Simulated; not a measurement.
TiRh: stiffness from a series of strains

```xyz
2
Lattice="2.9880 0.0000 0.0000 0.0000 2.9880 0.0000 0.0000 0.0000 3.3500" Properties=species:S:1:pos:R:3 pbc="T T T"
Ti    1.4940    1.4940    1.6750
Rh    0.0000    0.0000    0.0000
```

Atom numbers follow the list: Ti1, Rh2.

The geometry is COD entry 1523124, unchecked; take it as a test cell.

Spin polarisation is left out, and whether a magnetic state lies lower isn't shown here.

All numbers below come from DFT, PBEsol, all-electron LAPW, scalar-relativistic.

Sampling and basis: a Γ-centred 11×11×10 k mesh, Fermi–Dirac smearing of 0.05 eV, basis error target 1 meV/atom, no spin polarisation.

The strain is applied along the Cartesian axes of the cell as listed (the other components stay zero). Fractional coordinates are held (clamped ions).

σ is the change of stress from the unstrained cell, whose pressure is -6.73 GPa (positive in compression); in σ tension is positive, so slopes are stress–strain coefficients at that pressure. In a metal the k mesh adds noise.

Only quantities that a quadratic follows smoothly over the whole series are listed; rougher ones are left out.

```csv
εxx = εyy,σzz (GPa),σxx (GPa)
-0.0200,-6.64,-8.40
0.0000,0.00,0.00
0.0100,2.88,3.58
0.0200,5.57,6.74
```

Q: Fit the series and read off the stiffness at zero strain.

A: Least-squares fits y = p0 + p1 x + p2 x² to the rows give σzz (GPa): p1 = 305, p2 = -1300; σxx (GPa): p1 = 379, p2 = -2100. So C13 + C23 = 305 GPa and C11 + C12 = 379 GPa, for these axes.

Q: One run, at εxx = εyy = -0.0100, is withheld. Predict its row.

A: The fits give -3.20, -3.99; the run gave -3.17, -3.98.

Run times: 5 timed runs behind this (inputs of 2 atoms) needed 19 to 29 s of wall time each (median 28 s), on one thread of Arm Neoverse V2 or Intel Xeon 6975P-C (Granite Rapids). Launch command: `dft run input.yaml --threads 1 --pin off --max-ram 3072MiB --backend cpu --events-out ev --progress --plain --runs-dir out`. The hosts were shared, so the times are rough. The program was a development build.
